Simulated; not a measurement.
Consider the following.

HgI2:
```cif
data_Hg2I4
_chemical_formula_sum 'Hg2 I4'
_space_group_name_H-M_alt 'P42/nmc :1'
_space_group_IT_number 137
_space_group_name_Hall 'P 4n 2n -1n'
_cell_length_a 4.34247
_cell_length_b 4.34247
_cell_length_c 11.83620
_cell_angle_alpha 90.000
_cell_angle_beta 90.000
_cell_angle_gamma 90.000
loop_
_space_group_symop_operation_xyz
  'x, y, z'
  '-y+1/2, x+1/2, z+1/2'
  '-x, -y, z'
  'y+1/2, -x+1/2, z+1/2'
  'x+1/2, -y+1/2, -z+1/2'
  '-y, -x, -z'
  '-x+1/2, y+1/2, -z+1/2'
  'y, x, -z'
  '-x+1/2, -y+1/2, -z+1/2'
  'y, -x, -z'
  'x+1/2, y+1/2, -z+1/2'
  '-y, x, -z'
  '-x, y, z'
  'y+1/2, x+1/2, z+1/2'
  'x, -y, z'
  '-y+1/2, -x+1/2, z+1/2'
loop_
_atom_site_label
_atom_site_type_symbol
_atom_site_symmetry_multiplicity
_atom_site_Wyckoff_symbol
_atom_site_fract_x
_atom_site_fract_y
_atom_site_fract_z
_atom_site_occupancy
Hg1 Hg 2 b 0.00000 0.00000 0.50000 1
I1 I 4 d 0.50000 0.00000 0.14651 1
```

This is the LDA-relaxed structure.

Problem. All from plane-wave PAW LDA, unless another level is named. Give the highest zone-centre frequency (without LO–TO term).

Solution. 138 cm⁻¹.

Problem. Predict the Poisson's ratio.

Solution. 0.33.

Space group P4_2/nmc. The first step of the workflow began from a Materials Project structure, measured or hypothetical; the Crystallography Open Database files this formula in space group No. 137, but the cells were not matched. Its standing as an ambient phase is unchecked. The LDA relaxation kept the symmetry of its start; of distortions, only those at the zone centre were tested. A crystal of weakly bound layers computed without a dispersion correction: the cell and the soft elastic constants depend strongly on that. Scalar-relativistic: spin–orbit coupling is off unless named, which matters more the heavier the elements.

Potentials: the later of the program's two PAW sets.
